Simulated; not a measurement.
## AlTl$_{3}$Cu$_{2}$: course of a relaxation

Theory: DFT PBE, scalar-relativistic, plane waves, PAW. Run with 420 eV cutoff, 8×6×6 k-mesh, Gaussian smearing of 0.10 eV, no spin polarisation.

What was changed: 6 of 8 Al sites taken by Tl, cell and atoms relaxed.

Spin–orbit coupling is left out, which can shift energies with elements as heavy as these.

Command:

```bash
dft run input.yaml --threads 2 --pin off --max-ram 5120MiB --backend cpu --events-out ev --progress --plain --runs-dir out
```

Input:

```yaml
crystal:
  lattice:
    - [0.0, 0.0, 5.4991102767]
    - [-6.762429601, 0.0, 0.0]
    - [0.0, -6.762429601, 0.0]
  atoms:
    - { symbol: Tl, position: [1.0, 0.3371677776, 0.1628322224] }
    - { symbol: Tl, position: [0.5, 0.8371677776, 0.6628322224] }
    - { symbol: Tl, position: [0.5, 0.3371677776, 0.8371677776] }
    - { symbol: Al, position: [1.0, 0.8371677776, 0.3371677776] }
    - { symbol: Tl, position: [0.0, 0.1628322224, 0.6628322224] }
    - { symbol: Al, position: [0.5, 0.6628322224, 0.1628322224] }
    - { symbol: Tl, position: [0.5, 0.1628322224, 0.3371677776] }
    - { symbol: Tl, position: [0.0, 0.6628322224, 0.8371677776] }
    - { symbol: Cu, position: [0.75, 0.5, 0.5] }
    - { symbol: Cu, position: [0.25, 1.0, 1.0] }
    - { symbol: Cu, position: [0.25, 0.5, 0.5] }
    - { symbol: Cu, position: [0.75, 1.0, 1.0] }
basis:
  ecutwfc: 420
kpoints:
  mp_grid: { grid: [8, 6, 6] }
hamiltonian:
  xc: pbe
scf:
  occupations: { method: gaussian, width: 0.1 }
output:
  forces: true
  stress: true
  eigenvalues: true
  write_density: true
  write_potential: true
  elf: true
  volumetric_format: npy
relax:
  adjacent_minimum: "off"
  f_tol: 0.015
  max_steps: 60
  cell: { stress_tol: 0.15 }
```

F is the free energy. Steps run on the plane waves of an earlier cell, but the last one, and at times one on the way, on a freshly chosen basis, so a repeated geometry can differ a little in energy.

Steps:

```tsv
step	F − F(1) (eV)	largest force component (eV/Å)	V (Å³/atom)	P (GPa)
1	0.0000	0.490	20.956	0.16
2	-0.4823	0.333	21.024	-0.24
3	-0.7620	0.146	20.718	1.68
4	-0.8946	0.047	21.756	-0.42
5	-0.9264	0.045	21.784	-0.07
6	-0.9721	0.071	21.767	0.33
7	-0.9827	0.017	21.958	-0.03
8	-0.9843	0.010	21.942	0.02
9	-0.9848	0.016	21.967	-0.02
10	-0.9851	0.001	21.958	0.00
11	-0.9951	0.001	21.958	0.05
12	-0.9960	0.006	22.004	0.01
13	-0.9962	0.007	22.050	-0.02
14	-0.9963	0.007	22.076	-0.02
15	-0.9968	0.007	22.076	-0.02
```

Relaxed structure:

```
CELL_PARAMETERS angstrom
0.00000 0.00000 5.53190
-6.94676 0.60760 0.00000
0.60760 -6.94676 0.00000
ATOMIC_POSITIONS crystal
Tl 0.00000 0.30086 0.13503
Tl 0.50000 0.86497 0.69914
Tl 0.50000 0.37416 0.87416
Al 0.00000 0.76702 0.26702
Tl 0.00000 0.12584 0.62584
Al 0.50000 0.73298 0.23298
Tl 0.50000 0.19914 0.36497
Tl 0.00000 0.63503 0.80086
Cu 0.75000 0.55636 0.44364
Cu 0.25000 0.94364 0.05636
Cu 0.25000 0.55636 0.44364
Cu 0.75000 0.94364 0.05636
```

Symmetry: Cmcm, No. 63, orthorhombic system. The conventional cell has a = 10.683 Å, b = 8.965 Å, c = 5.532 Å, α = 90.00°, β = 90.00°, γ = 90.00°. Around Tl (site symmetry m) lie 4 Cu at 2.82 to 2.90 Å and 1 Al at 3.22 Å. Around Tl (site symmetry m2m) lie 1 Al at 3.22 Å and 8 Tl at 3.40 to 3.55 Å. Al (site symmetry m2m) has 4 Cu at 2.49 Å and 2 Al at 2.78 Å as nearest neighbours. Around Cu (site symmetry 2) lie 2 Al at 2.49 Å and 2 Cu at 2.77 Å and 4 Tl at 2.82 to 2.90 Å.

The run converged. Time: 10 min on 2 threads of Oxide Virtual Turin-like Processor (Zen 5) (shared host), peak memory 1.5 GiB.